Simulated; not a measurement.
With plane-wave PAW PBE, SnS in the orthorhombic phase (Cmcm; Sn on 4c, S on 4c) relaxes to a = 4.118 Å, b = 11.836 Å, c = 4.118 Å. Its formation energy from the elements is -0.44 eV/atom, with no fitted shifts.

The Kohn–Sham gap is 0.37 eV (indirect). Electrons at the band edge weigh 0.093, 0.75, 1.1 mₑ (principal values). The hole mass is 0.069, 0.16, 0.60 mₑ (principal values).

The bulk modulus is 22.1 GPa.

The first step of the workflow began from a Materials Project structure, measured or hypothetical; the Crystallography Open Database files this formula in space group No. 63, but the cells were not matched. It is not the phase usual at ambient conditions (space group No. 62). The cell was relaxed with PBE under the symmetry of its start; whether a distortion lowers the energy is not shown. A crystal of weakly bound layers computed without a dispersion correction: the cell and the soft elastic constants depend strongly on that. The references are the lowest solids computed at this level, not always the standard phases. Scalar-relativistic: spin–orbit coupling is off unless named, which matters more the heavier the elements.

Potentials: the later of the program's two PAW sets.
